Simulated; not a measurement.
MoW (CsCl type), relaxed with PBEsol (plane waves, PAW): a = b = c = 3.1420 Å, α = β = γ = 90.00°.

- ΔH_f (eV/atom) = -0.01
- B₀ by P(V) fit (GPa) = 300
- K_Hill (GPa) = 302
- G_Hill (GPa) = 143
- Θ_D (K) = 411

Problem. The same phase is relaxed and computed with r²SCAN in the same code. What are the cell and these values now?

Solution. a = 3.1605 Å, b = 3.1605 Å, c = 3.1605 Å, α = 90.00°, β = 90.00°, γ = 90.00°.

- ΔH_f (eV/atom): -0.01
- B₀ by P(V) fit (GPa): 295
- K_Hill (GPa): 295
- G_Hill (GPa): 144
- Θ_D (K): 415

Typed or built starts, not in the databases checked: MoW, CsCl type. All cells were relaxed under the symmetry of their starts (and spin orders); stability against distortions was not tested throughout. Named crystals with no word on spin ran without spin polarisation. Scalar-relativistic: spin–orbit coupling is off unless named, which matters more the heavier the elements.

Potentials: the earlier of the program's two PAW sets. The files were generated under PBE; for other functionals the program regenerates the frozen cores, and for LDA and PBEsol the local potential too.

The program is a plane-wave DFT code.

Formation energies count from the lowest solids of the elements computed at the same level, not from gases.
